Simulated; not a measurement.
Settings compared: PtPbBrO

Launch command:

```bash
dft run input.yaml --threads 1 --pin off --max-ram 2560MiB --backend cpu --events-out ev --progress --plain --runs-dir out
```

input.yaml:

```yaml
crystal:
  lattice:
    - [3.937319, 0.0, 0.0]
    - [0.0, 3.937319, 0.0]
    - [0.0, 0.0, 10.948537]
  atoms:
    - { symbol: Pb, position: [0.25, 0.25, 0.8912] }
    - { symbol: Pb, position: [0.75, 0.75, 0.1088] }
    - { symbol: Pt, position: [0.25, 0.25, 0.3447] }
    - { symbol: Pt, position: [0.75, 0.75, 0.6553] }
    - { symbol: Br, position: [0.25, 0.25, 0.596] }
    - { symbol: Br, position: [0.75, 0.75, 0.404] }
    - { symbol: O, position: [0.75, 0.25, 0.0] }
    - { symbol: O, position: [0.25, 0.75, 0.0] }
  symmetry: { tolerance: 0.0003 }
kpoints:
  mp_grid: { grid: [5, 5, 2], shift: [0, 0, 0] }
magnetization:
  spin_polarized: false
scf:
  occupations: { method: fermi_dirac }
hamiltonian:
  pseudopotentials: { kind: paw }
  xc: r2scan
basis:
  ecutwfc: 500
output:
  forces: true
  stress: true
  eigenvalues: true
```

Origin of the cell: a known structure type with other elements, at an estimated volume, so it need not be a known compound.

The smearing width isn't typed, so it takes its default of 0.1 eV.

Output of this run (shortened):

```
Pseudopotentials: kind: paw
Pseudopotential: Pb, paw, valence charge 14, recommended cutoff 500 eV (meta_gga), Pb.paw
Pseudopotential: Pt, paw, valence charge 18, recommended cutoff 500 eV (meta_gga), Pt.paw
Pseudopotential: Br, paw, valence charge 7, recommended cutoff 500 eV (meta_gga), Br.paw
Pseudopotential: O, paw, valence charge 6, recommended cutoff 500 eV (meta_gga), O.paw
Functional definition: r2SCAN
  exchange = r2scan_x(k0 = k0, k1 = k1, a1 = a1)
  correlation = r2scan_c
Crystal: 8 atoms, lattice volume = 169.729 Å³
Basis set: ecut = 500 eV, 4311 PW (Γ), exchange–correlation on 120×120×320 points (64 copies of the dense FFT grid, shifted against one another)
Bands: 54, of which v1, the nominal top of the filled ones, is band 45 counted from 1 (44 counted from 0)
[… 15 lines left out …]
Initial density: superposition of atomic densities (neutral atoms: chi_scale 0, normalization atom), corrected by the library's trained network
Functional: x = r2scan, c = r2scan; τ floored in thin density (d = 2e-4 eV/Å³)
SCF iter   1: F=—  HF=-55633.757893 eV  Δρ=1.23e-2  dr2=4.06e-1  dr2_τ=1.09e-1  defer=12
SCF iter   2: F=—  HF=-55633.801489 eV  Δρ=6.68e-3  dr2=7.22e-2  dr2_τ=2.11e-2  defer=20
SCF iter   3: F=—  HF=-55633.788539 eV  Δρ=2.12e-3  dr2=1.45e-2  dr2_τ=4.89e-4  defer=20
SCF iter   4: F=—  HF=-55633.786782 eV  Δρ=8.85e-4  dr2=1.77e-3  dr2_τ=9.23e-5  defer=20
SCF iter   5: F=—  HF=-55633.786486 eV  Δρ=3.25e-4  dr2=3.39e-4  dr2_τ=7.84e-6  defer=20
SCF iter   6: F=—  HF=-55633.786455 eV  Δρ=1.62e-4  dr2=9.26e-5  dr2_τ=1.68e-6  defer=20
SCF iter   7: F=—  HF=-55633.786389 eV  Δρ=7.53e-5  dr2=1.33e-5  dr2_τ=4.26e-7  defer=20
SCF iter   8: F=—  HF=-55633.786387 eV  Δρ=2.29e-5  dr2=1.71e-6  dr2_τ=4.04e-8  defer=20
SCF iter   9: F=—  HF=-55633.786387 eV  Δρ=7.28e-6  dr2=4.69e-7  dr2_τ=7.61e-9  defer=20
SCF iter  10: F=-55633.786386 eV  HF=-55633.786387 eV  Δρ=4.55e-6  dr2=8.85e-8  dr2_τ=1.70e-9
SCF 1 converged in 10 iterations: F = -55633.786386 eV  dr2 = 8.85e-8
SCF converged after 10 iterations
Free energy (F): -55633.786386 eV
Harris-Foulkes:  -55633.786387 eV  (|F-HF|=7.96e-8)
Internal energy: -55633.602110 eV  (E = F + TS)
E sigma→0 (E₀):  -55633.694248 eV
Entropy (-TS):   -0.184276 eV (-23.035 meV/atom)
Fermi energy:    9.433825 eV
--- Per-component energies (eV) ---
  E_band       = -791.900951
  E_kinetic    = 2472.227853
  E_local      = -8178.512533  (includes V_loc(G=0)·N_el)
  E_nonlocal   = 1352.022575
  E_hartree    = 3125.251779
  E_xc         = -1555.150443
  E_vxc        = -1391.333967  (∫ρ·V_xc dr)
  E_paw        = -44694.370279  (= ΣΔE_a)
  E_vpaw       = -1385.062506  (= ΣTr[D̂ρ^β])
  E_aug_tail   = 0.002351  (compensation charges beyond the density's cutoff)
  E_vtau       = 88.259854  (kinetic-family band-sum trace: ∫τ·v_τ [+ j·A + Jᵃ·Aᵃ] dr)
  E_ewald      = -8156.161161
  E_core_change = 1.087747  (= ΣΔE_core)
  E_smearing   = -0.184276  (= −TS)
  Σ components = -55633.786386   (vs F -55633.786386, Δ=0.00e0)
--- Forces (eV/Å), atoms counted from 1 ---
  atom   1  Pb     0.000000     0.000000     0.019888
[… 2 lines left out …]
  atom   4  Pt     0.000000     0.000000    -1.006315
  atom   5  Br    -0.000000     0.000000     0.896743
  atom   6  Br     0.000000     0.000000    -0.896743
  atom   7  O      0.000000     0.000000     0.000000
  atom   8  O     -0.000000     0.000000     0.000000
  max |Σ_I F_I| component: 5.55e-17 eV/Å
--- Stress (GPa, compression-positive) ---
       -3.740626       0.000000       0.000000
        0.000000      -3.740626      -0.000000
        0.000000      -0.000000       3.908348
  P = ⅓ Tr σ = -1.1910 GPa (-11.910 kbar)
```

The same input was run again with these changes:

1. `basis.ecutwfc` 500 → "29.4 Ry"
2. `scf.lower_state_search` default → light; `scf.algorithm` default → direct_min
3. `hamiltonian.pseudopotentials` { kind: paw } → { kind: nc }
4. `total_charge` default → 10; `scf.max_iter` default → 60

```
 run        end  SCF iterations  P (GPa)  max force component (eV/Å)  gap on mesh (eV)  moment (μB)  ΔE(σ→0) (meV/atom)
base  converged              10    -1.19                       1.006              none            –                   0
   1  converged              10    -1.19                       1.006              none            –                3.81
   2  converged               7    -1.19                       1.006              none            –                0.00
   3  converged              15     0.41                       0.907              none            –                   –
   4  converged              15        –                       2.510              none            –                   –
```

Energies are compared only where functional, datasets, charge and starting cell are the same.

Not properties of the system: run 4 (a charge that the system can't hold).

Caveats of the base run: no moments, though an odd count or open d shells may carry them; no spin-orbit coupling, though heavy elements are present; the k mesh is coarse if the cell is a metal.

Run 1: the cutoff lies below the datasets' advice.
Run 3: the cutoff lies below the datasets' advice.
Run 4: charged cell with a uniform background, whose pressure depends on convention.

The base run took 46 s on 1 thread of Arm Neoverse N1, on a shared host, peak memory 0.83 GiB, from the program's own first density.
